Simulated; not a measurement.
**MgS: stiffness from a series of strains**

```xyz
2
Lattice="0.0000 2.6016 2.6016 2.6016 0.0000 2.6016 2.6016 2.6016 0.0000" Properties=species:S:1:pos:R:3 pbc="T T T"
Mg    0.0000    0.0000    0.0000
S     2.6016    2.6016    2.6016
```

Atoms are numbered in the order listed.

The cell comes from COD entry 9008672, which wasn't checked; take it as a given geometry.

Computed with an electronic-structure code, DFT, LDA, all-electron LAPW, scalar-relativistic.

Sampling and basis: a Γ-centred 8×8×8 k mesh, Fermi–Dirac smearing of 0.01 eV, basis error target 0.25 meV/atom, no spin polarisation.

The strain is applied along the Cartesian axes of the cell as listed (γ is the engineering shear, twice εxy = εyz = εzx). Fractional coordinates are held (clamped ions).

σ is the change of stress from the unstrained cell, whose pressure is -3.25 GPa (positive in compression); in σ tension is positive, so slopes are stress–strain coefficients at that pressure.

Only quantities that a quadratic follows smoothly over the whole series are listed; rougher ones are left out.

```
      γ  σxy (GPa)
-0.0300      -1.56
-0.0100      -0.54
 0.0000       0.00
 0.0100       0.55
 0.0200       1.12
 0.0300       1.71
```

(1) Fit the series and read off the stiffness at zero strain.

(2) One run, at γ = -0.0200, is withheld. Predict its row.

## Answers

(1) Least-squares fits y = p0 + p1 x + p2 x² to the rows give σxy (GPa): p1 = 54.5, p2 = 86. So C44 (clamped ions) = 54 GPa.

(2) The fits give -1.06; the run gave -1.06.

Timing: 7 timed runs behind this (inputs of 2 atoms) took 4.5 to 7.8 s of wall time each (median 4.8 s), on one thread of Arm Neoverse V1 or Intel Xeon 6975P-C (Granite Rapids). Launch command: `dft run input.yaml --threads 1 --pin off --max-ram 3072MiB --backend cpu --events-out ev --progress --plain --runs-dir out`. The hosts were shared, so the times are rough. The program was a development build.
